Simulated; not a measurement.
AlN:
```yaml
crystal:
  lattice:
    - [0.00000, 2.03527, 2.03527]
    - [2.03527, 0.00000, 2.03527]
    - [2.03527, 2.03527, 0.00000]
  atoms:
    - { symbol: Al, position: [0.00000, 0.00000, 0.00000] }
    - { symbol: N, position: [0.50000, 0.50000, 0.50000] }
```

Cartesian axes are those of the cell as given.

### Question
Give the high-frequency dielectric tensor and the Born effective charge tensors of the independent atoms from DFPT, PBE (plane waves, PAW).

### Answer

ε∞:
```
5.19  0.00  0.00
0.00  5.19  0.00
0.00  0.00  5.19
```
Z* of atom 1 (Al), rows: field, columns: displacement, in e:
```
2.99  0.00  0.00
0.00  2.99  0.00
0.00  0.00  2.99
```
Z* of atom 2 (N), rows: field, columns: displacement, in e:
```
-2.99   0.00   0.00
 0.00  -2.99   0.00
 0.00   0.00  -2.99
```

Static charges for comparison (Bader): Al1 +2.49, N2 -2.49 e. Born charges measure polarisation by displacement and can exceed these by far.

Space group Fm-3m (rock salt). This is a known high-pressure phase of the composition, computed here at zero pressure and temperature. Symmetry was held in the PBE relaxation; phonons on a q-mesh show no instability.

Potentials: the later of the program's two PAW sets.
